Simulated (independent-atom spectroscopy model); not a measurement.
Calculated for a thin film: kinematic factor at the mean atomic weight, Rutherford cross section in the laboratory frame with L'Ecuyer screening, area = atoms × cross section. Energy loss, isotope splitting and nuclear resonances are left out, resolution is ideal, and atoms about as light as the ion give no peak. Conditions: 1 MeV ⁴He ions, scattering angle 150°.

Question: Which composition gives this spectrum?

```tsv
energy (keV)	relative intensity
790	4.6
927	100.0
```

In this model the signal per atom, relative to the largest, is 0.137 for the peak at 790, 1.00 for the peak at 927.

A. CuAu
B. Cu₂Au₃
C. CuAu₂
D. CuAu₃

Answer: D. Assignments: 790 Cu, 927 Au. Intensity over signal per atom gives Cu 4.6/0.137 ≈ 33, Au 100.0/1.00 ≈ 100, in the ratio 1 : 3.
